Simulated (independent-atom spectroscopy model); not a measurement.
Calculated thin-foil intensities (RBEB ionisation, xraylib yields and rates) for an ideal detector. Only a fixed set of main lines is modelled (Kα, Kβ; from Sc Lℓ, Lη, Lα, Lβ1-4,6,15, Lγ1-3; from Gd Mα and Mβ, which are rough), and Siegbahn partners within 80 eV are merged at their weighted mean. Lines under 0.5 % are left out. Conditions: 80 keV beam, spectrum up to 20 keV.

Task: Which composition gives this spectrum?

```
energy (keV)  relative intensity
       0.615                 9.3
       0.628                 2.5
       0.705                87.4
       0.718                24.9
       0.792                 4.9
       1.582                96.7
       1.633                26.8
       1.740                96.8
       1.836                 2.7
       6.400               100.0
       6.753                 2.0
       7.058                13.4
       7.650                44.7
       7.857                0.51
       8.607                 3.6
       8.709                18.9
       8.847                 4.7
       9.048                 7.7
      10.144                 3.4
      10.490                 2.1
```

In this model the signal per atom, relative to the largest, is 0.517 for the peak at 6.400, 1.00 for the peak at 1.582, 0.501 for the peak at 1.740.

A. LuFe₁₀Si₂
B. Lu₃Fe₂Si₃
C. LuFe₂Si₂
D. Lu₂Fe₃Si₂

Result: C. Assignments: 0.615 Fe Lℓ, 0.628 Fe Lη, 0.705 Fe Lα1,2, 0.718 Fe Lβ1, 0.792 Fe Lβ3,4, 1.582 Lu Mα1,2, 1.633 Lu Mβ, 1.740 Si Kα1,2, 1.836 Si Kβ1,3, 6.400 Fe Kα1,2, 6.753 Lu Lℓ, 7.058 Fe Kβ1,3, 7.650 Lu Lα1,2, 7.857 Lu Lη, 8.607 Lu Lβ4, 8.709 Lu Lβ1, 8.847 Lu Lβ3, 9.048 Lu Lβ2,15, 10.144 Lu Lγ1, 10.490 Lu Lγ2,3. Intensity over signal per atom gives Fe 100.0/0.517 ≈ 190, Lu 96.7/1.00 ≈ 97, Si 96.8/0.501 ≈ 190, in the ratio 2 : 1 : 2.
